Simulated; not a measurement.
ZrW₂:
```yaml
crystal:
  lattice:
    - [0.00000, 3.82708, 3.82708]
    - [3.82708, 0.00000, 3.82708]
    - [3.82708, 3.82708, 0.00000]
  atoms:
    - { symbol: Zr, position: [0.25000, 0.25000, 0.25000] }
    - { symbol: Zr, position: [0.00000, 0.00000, 0.00000] }
    - { symbol: W, position: [0.62500, 0.12500, 0.62500] }
    - { symbol: W, position: [0.62500, 0.62500, 0.62500] }
    - { symbol: W, position: [0.12500, 0.62500, 0.62500] }
    - { symbol: W, position: [0.62500, 0.62500, 0.12500] }
```

Relaxed with PBE. Special points in fractions of this cell's reciprocal vectors: Γ (0.000, 0.000, 0.000); X (0.500, 0.000, 0.500); U (0.625, 0.250, 0.625); K (0.375, 0.375, 0.750); L (0.500, 0.500, 0.500); W (0.500, 0.250, 0.750).

Problem. List the band energies nearest the Fermi level at these points for plane-wave PAW PBE.

Solution. In eV from the Fermi level; about four levels below and three above (degenerate sets whole), none deeper than 8.9 eV; points with the same levels are listed once.

```
k                          below                          above
-  -----------------------------  -----------------------------
Γ        -2.33 -2.33 -0.63 -0.63                 0.12 0.12 0.12
X        -1.21 -1.21 -0.31 -0.31  1.64 1.64 2.27 2.27 2.28 2.28
U        -1.22 -0.78 -0.63 -0.19                 0.33 1.02 1.11
L  -1.25 -1.25 -1.13 -0.85 -0.85            1.40 1.40 1.65 1.65
W        -0.78 -0.78 -0.17 -0.17            1.03 1.03 2.60 2.60
```

Space group Fd-3m (cubic Laves (MgCu2 type)). The first step of the workflow began from a Materials Project structure, measured or hypothetical; the Crystallography Open Database files this formula in space group No. 227, but the cells were not matched. Whether it is the stable phase at ambient conditions was not checked. The PBE relaxation kept the symmetry of its start; of distortions, only those at the zone centre were tested. The run is not spin-polarised. Scalar-relativistic: spin–orbit coupling is off unless named, which matters more the heavier the elements.

Potentials: the later of the program's two PAW sets.
